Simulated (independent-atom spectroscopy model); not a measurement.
# SmSI: neutron scattering length density

Material: SmSI, density 5.275 g/cm³ (from a cell in the Crystallography Open Database). Computed from tabulated neutron scattering lengths and cross sections; absorption goes as the wavelength, and magnetic scattering is left out. The compound holds a resonant absorber, so the scattering length and the 1/v rule are uncertain.

Wavelength 1.798 Å.

* Scattering length density: 0.835 × 10⁻⁶ Å⁻²
* Absorption coefficient: 60.9 cm⁻¹
* Incoherent coefficient: 0.404 cm⁻¹
* N × coherent cross section (no crystal structure): 0.0507 cm⁻¹
* 1/e length, absorption and incoherent: 0.163 mm
* X-ray scattering length density at Cu Kα (rₑNΣf₁, Henke): 36.4 × 10⁻⁶ Å⁻²
